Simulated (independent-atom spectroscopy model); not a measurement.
**X-ray reflectivity of Bi₂Se₃ / Al₂O₃**

Simulated: specular X-ray reflectivity by Parratt recursion with Névot-Croce roughness and Henke factors; no beam divergence or background; θ is the grazing angle of incidence, not 2θ. Photon energy 10000 eV; layers from the top.

```
 layer  density (g/cm³)  thickness (nm)  roughness of its top (nm)
Bi₂Se₃             6.04            17.8                       0.74
 Al₂O₃             3.95       substrate                       0.98
```

```
θ (°)  log₁₀ R
 0.09    -0.02
 0.13    -0.03
 0.17    -0.05
 0.21    -0.08
 0.25    -0.30
 0.29    -0.87
 0.33    -1.55
 0.37    -1.62
 0.41    -1.82
 0.45    -2.22
 0.49    -2.51
 0.53    -2.52
 0.57    -2.62
 0.61    -2.89
 0.65    -3.18
 0.69    -3.26
 0.73    -3.28
 0.77    -3.42
 0.81    -3.68
 0.85    -3.88
 0.89    -3.92
 0.93    -3.97
 0.97    -4.13
 1.01    -4.36
 1.05    -4.52
 1.09    -4.56
 1.13    -4.64
 1.17    -4.81
 1.21    -5.01
 1.25    -5.15
 1.29    -5.21
 1.33    -5.31
 1.37    -5.48
 1.41    -5.66
 1.45    -5.79
 1.49    -5.88
 1.53    -6.00
 1.57    -6.17
 1.61    -6.34
 1.65    -6.47
```

The reflectivity stays below one half from 0.29° on. Away from its ends the grid shows no minima deeper than 0.02 in log₁₀ R, and log₁₀ R is -6.5 at 1.65°.
